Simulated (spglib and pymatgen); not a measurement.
Space group P-3m1 (No. 164); a = b = 4.2910 Å, c = 7.3036 Å, α = β = 90.00°, γ = 120.00°

| atom | site | symmetry | x | y | z |
|---|---|---|---|---|---|
| Cd | 1a | -3m. | 0.0000 | 0.0000 | 0.0000 |
| I | 2d | 3m. | 0.3333 | 0.6667 | 0.2358 |

All Cd atoms are moved by 0.15 Å along [100], the rest is kept.

Question: What space group results, and how do the sites split?

Answer: Monoclinic, point group 2 (order 2, from 12), Pearson symbol mS6. Geometry alone; nothing is said of energy. Sites in one of the equivalent settings:

Space group C2 (No. 5); a = 7.432 Å, b = 4.291 Å, c = 7.304 Å, α = 90.00°, β = 90.00°, γ = 90.00°

```tsv
atom	site	symmetry	x	y	z
Cd	2a	2	0.0000	0.9650	0.0000
I	4c	1	0.3333	0.0000	0.2358
```

The structure is the DFT-relaxed one (GGA, GGA+U or r2SCAN) of Materials Project entry mp-567259. Worked out with spglib and pymatgen to 0.01 Å.
